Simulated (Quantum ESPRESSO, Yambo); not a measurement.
## MoS$_{2}$ bilayer: DFT and GW levels

```
MoS2
1.0
    3.15548     0.00000     0.00000
   -1.57774     2.73272     0.00000
    0.00000     0.00000    28.40000
S Mo
4 2
Direct
  0.66667   0.33333   0.83785
  0.66667   0.33333   0.94809
  0.33333   0.66667   0.05191
  0.33333   0.66667   0.16215
  0.00000   0.00000   0.89305
  0.00000   0.00000   0.10695
```

Two neighbouring layers were cut from Materials Project entry mp-1018809 and relaxed with PBE+D3(BJ) in a cell 28.4 Å high, with the Coulomb interaction truncated along z.

Starting point: PBE (pw.x of Quantum ESPRESSO, ONCV potentials, scalar-relativistic). G0W0 in Yambo: 6×6×1 Γ-centred k mesh, bands 3 to 172 and a 6 Ry block in the screening, 172 bands in G with the Bruneval-Gonze terminator, plasmon pole fitted at 27.2 eV, slab-truncated Coulomb interaction, stochastic integration of W near q = 0.

```yaml
PBE gap along the band path: 1.24 eV
PBE gap between the mesh's edge points (Γ → K): 1.24 eV
G0W0 gap between the same points: 1.84 eV
PBE smallest direct gap on the mesh (at K): 1.76 eV
G0W0 direct gap at that point: 2.29 eV
```

| k point | band | E PBE (eV) | E QP (eV) | shift (eV) | Z |
|---|---|---|---|---|---|
| Γ | VB | 0.00 | 0.08 | 0.08 | 0.74 |
| Γ | CB | 2.25 | 2.80 | 0.55 | 0.74 |
| M | VB | -1.04 | -1.09 | -0.05 | 0.74 |
| M | CB | 1.81 | 2.59 | 0.78 | 0.73 |
| K | VB | -0.51 | -0.36 | 0.16 | 0.74 |
| K | CB | 1.24 | 1.93 | 0.69 | 0.74 |

Energies count from the PBE valence-band maximum.

Convergence of the G0W0 settings was not tested.

Spin-orbit splittings are left out.
